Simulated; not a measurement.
TiPbO$_{3}$:
Space group P4mm (No. 99); a = 3.859 Å, b = 3.859 Å, c = 4.270 Å, α = 90.00°, β = 90.00°, γ = 90.00°

```
atom  site  symmetry       x       y       z
----  ----  --------  ------  ------  ------
Ti      1b       4mm  0.5000  0.5000  0.5832
Pb      1a       4mm  0.0000  0.0000  0.1235
O       2c      2mm.  0.0000  0.5000  0.4940
O       1b       4mm  0.5000  0.5000  0.9956
```

Relaxed at zero pressure with PBEsol (plane waves, PAW).

**Question.** The volume is lowered by 3 % and shape and atoms relax at that volume. What pressure results, and how do the axes share the change?

**Answer.** 1.5 GPa; a 0.4 %, b 0.4 %, c -3.8 %; the energy rises by 2 meV/atom.

**Question.** Give the new structure.

**Answer.** 
Space group P4mm (No. 99); a = b = 3.8744 Å, c = 4.1083 Å, α = β = γ = 90.00°

| atom | site | symmetry | x | y | z |
|---|---|---|---|---|---|
| Ti | 1b | 4mm | 0.5000 | 0.5000 | 0.5748 |
| Pb | 1a | 4mm | 0.0000 | 0.0000 | 0.1080 |
| O | 2c | 2mm. | 0.0000 | 0.5000 | 0.4995 |
| O | 1b | 4mm | 0.5000 | 0.5000 | 0.0083 |

The phase is kept; no other phase was compared at this pressure.

The PBEsol relaxation kept the symmetry of its start; of distortions, only those at the zone centre were tested. The run is not spin-polarised. Spin–orbit coupling is left out wherever it is not named.

Potentials: the earlier of the program's two PAW sets. The files were generated under PBE; for other functionals the program regenerates the frozen cores, and for LDA and PBEsol the local potential too.
